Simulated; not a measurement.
Given:

RbCl:
```yaml
crystal:
  lattice:
    - [3.88706, 0.00000, 0.00000]
    - [0.00000, 3.88706, 0.00000]
    - [0.00000, 0.00000, 3.88706]
  atoms:
    - { symbol: Rb, position: [0.00000, 0.00000, 0.00000] }
    - { symbol: Cl, position: [0.50000, 0.50000, 0.50000] }
```

This is the PBEsol-relaxed structure.

Question: All from plane-wave PAW PBEsol, unless another level is named. Predict the Born charges (a third of the trace).

Answer: Rb +1.24, Cl -1.24 e.

Question: Predict the Bader charges.

Answer: Rb +0.83, Cl -0.83 e.

Question: What about the electronic dielectric constant ε∞ (DFPT)?

Answer: 2.75.

Space group Pm-3m (CsCl type). The workflow started from a Materials Project entry (that database holds measured and hypothetical structures alike); the Crystallography Open Database files this formula in space group No. 221, but the cells were not matched. It is not the phase usual at ambient conditions (space group No. 225). The PBEsol relaxation kept the symmetry of its start; whether a distortion lowers the energy is not shown. Spin–orbit coupling is left out wherever it is not named.

Potentials: the later of the program's two PAW sets.
